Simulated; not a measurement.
CH3SiH3 on the (100) surface of Li, space group Im-3m (No. 229) (top face towards +c; held atoms: 1, 2, 3, 4, 5, 6, 7, 8), one molecule per 47.1 Å². Starting structure (random tilt, lowest atom H over a top Li site; the molecule's atoms stand last):

```
Li C Si H
1.0
     6.86490    0.00000    0.00000
     0.00000    6.86490    0.00000
     0.00000    0.00000   26.61837
Li C Si H
16 1 1 6
Cartesian
  1.7162 5.1487 8.0000
  1.7162 1.7162 8.0000
  5.1487 5.1487 8.0000
  5.1487 1.7162 8.0000
  3.4324 3.4324 9.7162
  3.4324 0.0000 9.7162
  0.0000 3.4324 9.7162
  0.0000 0.0000 9.7162
  5.1487 1.7162 11.5052
  5.1487 5.1487 11.5052
  1.7162 1.7162 11.5052
  1.7162 5.1487 11.5052
  0.0000 0.0000 13.3897
  0.0000 3.4324 13.3897
  3.4324 0.0000 13.3897
  3.4324 3.4324 13.3897
  0.4354 0.3471 18.3156
  -0.2053 1.0068 16.6914
  -0.1122 -0.5809 18.5791
  0.2807 1.1064 19.1094
  1.5181 0.1243 18.2224
  0.0000 0.0000 15.6397
  0.5209 2.2368 16.3427
  -1.6404 1.3019 16.8157
```

Theory: DFT PBE, scalar-relativistic, plane waves, PAW. Settings: cutoff 420 eV, Γ-centred mesh 3×3×1 on the computed 24-atom cell, Gaussian smearing of 0.10 eV; no spin polarisation. The cell repeats along c with a dipole correction in the vacuum.

E_ads is per molecule, from the clean relaxed slab and the free relaxed molecule; negative means bound; no zero-point or thermal terms, forces under 0.04 eV/Å, and the free molecule is spin-polarised where open-shell. Heights count from the highest slab atom.

Q: What does it relax to?

A: E_ads = -0.06 eV; the molecule stays whole. Final structure after 3 steps:

```
Li C Si H
1.0
     6.86490    0.00000    0.00000
     0.00000    6.86490    0.00000
     0.00000    0.00000   26.61837
Li C Si H
16 1 1 6
Direct
  0.25000 0.75000 0.30054
  0.25000 0.25000 0.30054
  0.75000 0.75000 0.30054
  0.75000 0.25000 0.30054
  0.50000 0.50000 0.36502
  0.50000 0.00000 0.36502
  0.00000 0.50000 0.36502
  0.00000 0.00000 0.36502
  0.75262 0.24943 0.43214
  0.75268 0.75043 0.43189
  0.24901 0.24913 0.43190
  0.24916 0.75077 0.43216
  0.99994 0.99865 0.50535
  0.00186 0.50115 0.50204
  0.50206 0.99909 0.50075
  0.50319 0.50035 0.50143
  0.06159 0.04990 0.69124
  0.96268 0.14857 0.63046
  0.98682 0.91456 0.70177
  0.04196 0.15524 0.72188
  0.21780 0.01831 0.68788
  0.99197 0.00088 0.58934
  0.06572 0.33135 0.61518
  0.74920 0.18962 0.63408
```

Each end is the local minimum that its start leads to. This functional has no dispersion correction, so weak binding is underestimated.

Wall-clock times, where recorded: PBE cell relaxation, 3.1 s on 2 threads; PBE single point (3 runs, 8 to 24 atoms), 7.7 to 21 s each on 2 threads; PBE relaxation (5 runs, 8 to 24 atoms), 16 s to 10 min each on 2 to 4 threads. They ran on Arm Neoverse V1 or Intel Xeon Platinum 8375C (Ice Lake). Launch command of the longest: `dft run input.yaml --threads 2 --pin off --max-ram 6144MiB --backend cpu --events-out ev --progress --plain --runs-dir out`. This isn't a like-for-like benchmark. The hosts were shared, and the program was a development build.
